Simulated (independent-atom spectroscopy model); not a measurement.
## X-ray reflectivity of CoSi₂ / GaAs

Model calculation of the specular X-ray reflectivity by Parratt recursion with Névot-Croce roughness and Henke factors; no beam divergence or background; θ is the grazing angle of incidence, not 2θ. Photon energy 6930.3 eV; layers from the top.

```
layer  density (g/cm³)  thickness (nm)  roughness of its top (nm)
CoSi₂             4.44            2.06                       0.32
 GaAs             5.32       substrate                        0.5
```

(θ (°), log₁₀ R): (0.100, -0.01), (0.150, -0.01), (0.200, -0.02), (0.250, -0.03), (0.300, -0.05), (0.350, -0.12), (0.400, -0.82), (0.450, -1.22), (0.500, -1.52), (0.550, -1.77), (0.600, -1.98), (0.650, -2.17), (0.700, -2.34), (0.750, -2.49), (0.800, -2.64), (0.850, -2.77), (0.900, -2.90), (0.950, -3.02), (1.000, -3.13), (1.050, -3.24), (1.100, -3.34), (1.150, -3.43), (1.200, -3.52), (1.250, -3.61), (1.300, -3.69), (1.350, -3.76), (1.400, -3.83), (1.450, -3.90), (1.500, -3.97), (1.550, -4.03), (1.600, -4.09), (1.650, -4.14), (1.700, -4.20), (1.750, -4.25), (1.800, -4.31), (1.850, -4.36), (1.900, -4.41), (1.950, -4.46), (2.000, -4.51), (2.050, -4.56), (2.100, -4.61), (2.150, -4.66), (2.200, -4.71), (2.250, -4.76), (2.300, -4.81), (2.350, -4.86), (2.400, -4.91), (2.450, -4.96), (2.500, -5.01), (2.550, -5.07), (2.600, -5.12), (2.650, -5.17), (2.700, -5.22), (2.750, -5.28), (2.800, -5.33), (2.850, -5.39), (2.900, -5.44), (2.950, -5.49), (3.000, -5.55), (3.050, -5.60)

The reflectivity stays below one half from 0.4° on. Away from its ends the grid shows no minima deeper than 0.02 in log₁₀ R, and log₁₀ R is -5.6 at 3.05°.
